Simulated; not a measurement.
The elements of this relaxed trial crystal are hidden behind letters.

```
lattice vectors (Å)
   7.1089    0.0000    0.0000
   0.0000    7.1089    0.0000
   0.0000    0.0000    7.1089
fractional positions
X 0.0000 0.0000 0.0000
X 0.5000 0.0000 0.5000
X 0.0000 0.5000 0.5000
X 0.5000 0.5000 0.0000
Z 0.3867 0.3867 0.3867
Z 0.1133 0.6133 0.8867
Z 0.6133 0.8867 0.1133
Z 0.8867 0.1133 0.6133
Z 0.6133 0.6133 0.6133
Z 0.8867 0.3867 0.1133
Z 0.3867 0.1133 0.8867
Z 0.1133 0.8867 0.3867
```

The calculation used DFT PBE, scalar-relativistic, plane waves, PAW. The final run on the 12-atom cell used 420 eV, a Γ-centred 4×4×4 mesh, 0.02 eV smearing and no spin polarisation.

* Space group: Pa-3 (No. 205)
* Conventional cell: a = 7.109 Å
* Volume per atom: 29.94 Å³
* Density: 5.17 g/cm³
* Energy over the elements: −0.582 eV/atom
* Gap on the 4×4×4 mesh of the 12-atom cell: 1.13 eV

Energies are uncorrected and count from the elements' standard states at the same level.

Question: X is an s-block element of period 3 and Z is a p-block element of period 5. Which elements are they?

Answer: X = Mg, Z = Te, so the formula is MgTe2, here in the pyrite type. Density times volume gives a mean mass of 5.17 × 29.94/1.6605 = 93.2 u per atom, and this set has 93.2 u. Among the elements that the hints allow, noble gases aside, only these give it. Mg is surrounded by 6 Te at 2.98 Å; Te has 1 Te at 2.79 Å and 3 Mg at 2.98 Å.

Spin–orbit coupling, which can matter for Te, is left out. Kohn–Sham gaps at this level usually fall short of measured ones. The missing spin–orbit coupling can work the other way here. A later test with randomly moved atoms came back to the same energy, though modes that don't fit the test's cell weren't probed.

Of two of the runs behind this (PBE cell relaxation; inputs of 12 atoms), the shorter took 48 s of wall time and the longer 99 s, on one thread of Arm Neoverse V1. Launch command: `dft run input.yaml --threads 1 --pin off --max-ram 2560MiB --backend cpu --events-out ev --progress --plain --runs-dir out`. The hosts were shared, so the times are rough. The program was a development build.
